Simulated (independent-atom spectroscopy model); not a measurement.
**Data sheet for YbGeIr from an independent-atom model**

Density 13.577 g/cm³ (from a cell in the Crystallography Open Database); formula mass 438 g/mol; mass fractions Yb 39.5 %, Ge 16.6 %, Ir 43.9 %.

**Photoelectron survey.** Simulated without chemical shifts from Dirac-Slater cross sections, dipole angular factors and TPP-2M paths; analyser transmission is flat. The TPP-2M gap parameter is set to 0, which shortens the paths if the solid is an insulator. At this photon energy non-dipole terms are ignored and TPP-2M is extrapolated. Listed are full shells bound by more than 14 eV, with kinetic energy above 150 eV and area above 1 % of the strongest (a doublet is listed only if both partners pass the cuts on binding and kinetic energy, and then whole if its stronger partner passes 1 %); Auger lines and the 2s levels of N, O and F are left out, and shallow levels are bands in real solids.

Conditions: photon energy 9251.7 eV, 90° between source and analyser.

| binding energy (eV) | assignment | relative intensity |
| --- | --- | --- |
| 24.1 | Yb 5p3/2 | 2.5 |
| 30.3 | Yb 5p1/2 | 1.6 |
| 48.0 | Ir 5p3/2 | 4.8 |
| 52.0 | Yb 5s | 2.1 |
| 60.8 | Ir 4f7/2 | 1.2 |
| 63.0 | Ir 5p1/2 | 2.9 |
| 63.8 | Ir 4f5/2 | 1.0 |
| 95.2 | Ir 5s | 3.3 |
| 120.8 | Ge 3p3/2 | 2.2 |
| 124.9 | Ge 3p1/2 | 1.2 |
| 180.1 | Ge 3s | 4.9 |
| 182.4 | Yb 4d5/2 | 8.5 |
| 191.2 | Yb 4d3/2 | 6.6 |
| 296.3 | Ir 4d5/2 | 15.4 |
| 311.9 | Ir 4d3/2 | 12.2 |
| 339.7 | Yb 4p3/2 | 19.8 |
| 388.7 | Yb 4p1/2 | 11.6 |
| 480.5 | Yb 4s | 12.4 |
| 495.8 | Ir 4p3/2 | 28.6 |
| 577.8 | Ir 4p1/2 | 16.6 |
| 691.1 | Ir 4s | 15.7 |
| 1217.0 | Ge 2p3/2 | 14.8 |
| 1248.1 | Ge 2p1/2 | 8.1 |
| 1414.6 | Ge 2s | 28.8 |
| 1528.0 | Yb 3d5/2 | 39.0 |
| 1576.0 | Yb 3d3/2 | 29.9 |
| 1950.0 | Yb 3p3/2 | 77.6 |
| 2040.0 | Ir 3d5/2 | 64.9 |
| 2116.0 | Ir 3d3/2 | 50.2 |
| 2173.0 | Yb 3p1/2 | 43.6 |
| 2398.0 | Yb 3s | 40.4 |
| 2551.0 | Ir 3p3/2 | 100.0 |
| 2909.0 | Ir 3p1/2 | 54.2 |
| 3174.0 | Ir 3s | 44.1 |

**Electron-excited X-ray lines.** Simulated for a thin foil from relativistic binary-encounter-Bethe cross sections with tabulated yields, Coster-Kronig feeding and branching; no absorption or detector response. Only a fixed set of main lines is modelled (Kα, Kβ; from Sc Lℓ, Lη, Lα, Lβ1-4,6,15, Lγ1-3; from Gd Mα and Mβ, which are rough), and Siegbahn partners within 80 eV are merged at their weighted mean. Lines under 0.5 % are left out.

Conditions: 200 keV beam, spectrum up to 40 keV.

| energy (keV) | assignment | relative intensity |
| --- | --- | --- |
| 1.037 | Ge Lℓ | 3.0 |
| 1.068 | Ge Lη | 1.1 |
| 1.188 | Ge Lα1,2 | 60.2 |
| 1.219 | Ge Lβ1 | 25.5 |
| 1.291 | Ge Lβ3,4 | 3.3 |
| 1.522 | Yb Mα1,2 | 100.0 |
| 1.570 | Yb Mβ | 25.9 |
| 1.979 | Ir Mα1,2 | 95.8 |
| 2.052 | Ir Mβ | 37.1 |
| 6.545 | Yb Lℓ | 2.7 |
| 7.411 | Yb Lα1,2 | 59.9 |
| 7.580 | Yb Lη | 0.67 |
| 8.041 | Ir Lℓ | 2.9 |
| 8.313 | Yb Lβ4 | 4.9 |
| 8.402 | Yb Lβ1 | 25.1 |
| 8.456 | Yb Lβ6 | 0.63 |
| 8.537 | Yb Lβ3 | 6.5 |
| 8.757 | Yb Lβ2,15 | 10.2 |
| 9.167 | Ir Lα1,2 | 60.0 |
| 9.650 | Ir Lη | 0.61 |
| 9.780 | Yb Lγ1 | 4.5 |
| 9.876 | Ge Kα1,2 | 50.6 |
| 10.121 | Yb Lγ2,3 | 2.8 |
| 10.510 | Ir Lβ4 | 3.8 |
| 10.525 | Ir Lβ6 | 0.71 |
| 10.708 | Ir Lβ1 | 22.5 |
| 10.868 | Ir Lβ3 | 4.6 |
| 10.919 | Ir Lβ2,15 | 11.0 |
| 10.980 | Ge Kβ1,3 | 7.2 |
| 12.513 | Ir Lγ1 | 4.3 |
| 12.841 | Ir Lγ2 | 0.96 |
| 12.924 | Ir Lγ3 | 1.2 |

**X-ray optical constants.** Calculated from Henke scattering factors for independent atoms, n = 1 − δ + iβ; rough below about 100 eV and near edges. The attenuation length counts photoabsorption alone, and no critical angle is given where β exceeds 0.3 δ.

| hν (eV) | δ | β | attenuation length (μm) | critical angle (°) |
| --- | --- | --- | --- | --- |
| 277 | 9.329e-03 | 9.727e-03 | 0.0366 | – |
| 829 | 2.050e-03 | 8.414e-04 | 0.141 | – |
| 1670 | 5.215e-04 | 2.822e-04 | 0.209 | – |
| 1810 | 4.711e-04 | 2.156e-04 | 0.253 | – |
| 2293.2 | 3.379e-04 | 1.736e-04 | 0.248 | – |
| 4510.8 | 1.080e-04 | 1.937e-05 | 1.13 | 0.842 |
| 6930.3 | 4.530e-05 | 4.229e-06 | 3.37 | 0.545 |
| 9251.7 | 2.441e-05 | 2.470e-06 | 4.32 | 0.400 |

The total electron density is 3.34 per Å³.

**Electron mean free paths.** Calculated: TPP-2M for λ, Dirac partial waves of free atoms for elastic scattering, and the effective attenuation length L = λ(1 − 0.738 ω), ω being the single-scattering albedo. The TPP-2M gap parameter is set to 0, which shortens the paths if the solid is an insulator. Both formulas are extrapolated above 2 keV.

TPP-2M valence count per formula unit: 21; free-electron plasmon energy 23.2 eV.

| energy (eV) | inelastic λ (nm) | elastic (nm) | transport (nm) | albedo | attenuation length (nm) |
| --- | --- | --- | --- | --- | --- |
| 100 | 0.464 | 0.216 | 1.17 | 0.284 | 0.367 |
| 238 | 0.623 | 0.334 | 1.59 | 0.281 | 0.494 |
| 300 | 0.706 | 0.382 | 1.62 | 0.303 | 0.548 |
| 500 | 0.968 | 0.509 | 1.90 | 0.338 | 0.727 |
| 700 | 1.22 | 0.606 | 2.33 | 0.343 | 0.908 |
| 2000 | 2.66 | 1.04 | 6.48 | 0.291 | 2.09 |
| 3560 | 4.20 | 1.42 | 13.4 | 0.239 | 3.46 |
| 5000 | 5.53 | 1.71 | 21.0 | 0.208 | 4.68 |
